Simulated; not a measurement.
PaPb in the CsCl-type structure

Method: PBEsol, scalar-relativistic; collinear spin; PAW, 420 eV, 8×8×8 k-mesh, Gaussian smearing of 0.05 eV; PAW files: the program's generated set soft_2.

```
CELL_PARAMETERS angstrom
3.74653 0.00000 0.00000
0.00000 3.74653 0.00000
0.00000 0.00000 3.74653
ATOMIC_POSITIONS crystal
Pa 0.00000 0.00000 0.00000
Pb 0.50000 0.50000 0.50000
```

This is a trial structure made by placing the elements on a prototype's sites, so it needn't be the stable form.

Magnetic state: ferromagnetic, site spin moments Pa 0.56; Pb 0.05 μB.

Cell and atoms are those of this level's equilibrium.

The cell has space group Pm-3m (read at 0.01 Å). In it the stress is -0.01, -0.01, -0.01, 0.00, 0.00, 0.00 GPa and the largest force component 0.000 eV/Å. Each change below starts from this cell, without further relaxation. Stress is in GPa, positive in compression, in the order xx, yy, zz, yz, xz, xy; energies are counted from the cell above and are free energies with the smearing's entropy, which match forces and stress in a metal.

Problem. What happens when atom 1 (Pa) is moved by 0.02 Å along z?

Solution. The energy changes by 1.0 meV per cell, and the force on it along the shift is -0.102 eV/Å (−F/u = 5.08 eV/Å²). Stress: 0.02, 0.02, -0.01, 0.00, 0.00, 0.00.
```
atom  Fx (eV/Å)     Fy      Fz
 Pa1      0.000  0.000  -0.102
 Pb2      0.000  0.000   0.102
```
In a harmonic crystal the energy would rise by −½F·u = ½ × 5.08 × 0.02² eV = 1.0 meV, which matches.

Problem. What stress follows from an engineering strain of 3 % in yy, atoms carried along?

Solution. -3.35, -0.90, -3.35, 0.00, 0.00, 0.00 GPa; the energy changes by 3.5 meV per cell. Spin moments: Pa 0.60; Pb 0.05 μB.
The stress across the strain changes more than along it (C12 over C11 with clamped atoms), which a stable cubic crystal can't show: the cell is unstable or the mesh too coarse.
The change of the stress over the strain gives a clamped-atom stiffness of about 30 GPa for this component, a secant value that lies under the elastic constant in tension and over it in compression, by several per cent for each per cent of strain.
In a harmonic crystal the energy would rise by V(½Cε² − σ₀ε), with σ₀ the stress of the unstrained cell, = 4.5 meV, close to the run's value; the rest is anharmonic or numerical.

Spin–orbit coupling, which matters for such heavy elements, is left out. The run wasn't fully tested for a lower electronic state. Site moments are of spin, integrated over atomic spheres. Only parallel moments were tried, so the real magnetic order may be another.

Run times: 3 timed runs behind this (inputs of 2 atoms) needed 7 to 12 s of wall time each, on 4 threads (processor not recorded). The program was a development build.
